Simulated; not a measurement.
A structure of GaN relaxed with PBEsol (plane waves to 420 eV, PAW, scalar-relativistic); single points at other levels follow on the same geometry (PAW; HSE06 at 420 eV on a 8×8×8 k-mesh; no spin-orbit coupling). Space group Fm-3m (No. 225).

```
GaN
1.0
    0.00000     2.10992     2.10992
    2.10992     0.00000     2.10992
    2.10992     2.10992     0.00000
Ga N
1 1
Cartesian
  0.00000   0.00000   0.00000
  2.10992   2.10992   2.10992
```

```csv
level,gap (eV),kind,conduction minimum
PBEsol,0.54,indirect,X
HSE06,…,–,…
```

Q: Complete the blanks.

A: 
- HSE06, gap (eV): 1.89
- HSE06, conduction minimum: X

HSE06 gaps come from a coarse mesh plus a few chosen points, so they may be too large. No spin polarisation in the result.

The run could not lose the symmetry of its start; a randomly shaken copy of 4 atoms returns to this structure.

The relaxed structure has the type that GaN is known to take under pressure; here it was relaxed at zero pressure, from a generated start.
